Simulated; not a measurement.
Q: NbAu2 in space group P6/mmm (No. 191; Nb on 1a, Au on 2d) is relaxed with DFT-PBE with PAW potentials. What lattice parameters of the conventional cell result?

A: a = 4.691 Å, c = 2.762 Å.

The workflow started from a Materials Project entry (that database holds measured and hypothetical structures alike); the Crystallography Open Database files this formula in space group No. 191, but the cells were not matched. Its standing as an ambient phase is unchecked. The PBE relaxation kept the symmetry of its start; whether a distortion lowers the energy is not shown. No spin polarisation was allowed. Axis ratios of metals converge slowly with the k-mesh, so a and c are less sure than the volume. Spin–orbit coupling is left out wherever it is not named.

Potentials: the later of the program's two PAW sets.
